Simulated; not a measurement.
PNO in space group I2_12_12_1 (No. 24; P on 4c, N on 4a, O on 4b) under volume change, plane-wave PAW r²SCAN, shape and atoms relaxed at each volume.

```
V (Å³/atom)  E − E(relaxed) (meV/atom)  P (GPa)  gap on the k-mesh (eV)
-----------  -------------------------  -------  ----------------------
11.305                            19.0     5.82                    5.65
11.677                             8.1     3.61                    5.73
12.050                             1.9     1.69                    5.79
12.423                             0.0     0.00                    5.83
12.795                             1.8    -1.50                    5.84
13.168                             6.9    -2.86                    5.81
```

### Question
What does a third-order Birch–Murnaghan fit give for V₀, B₀ and B′?

### Answer
V₀ = 12.42 Å³/atom, B₀ = 53.4 GPa, B′ = 3.1.

The first step of the workflow began from a Materials Project structure, measured or hypothetical; the Crystallography Open Database copy checked does not list it. Whether it is the stable phase at ambient conditions was not checked. The r²SCAN relaxation kept the symmetry of its start; its stability against distortions is not shown here.

Potentials: the later of the program's two PAW sets.
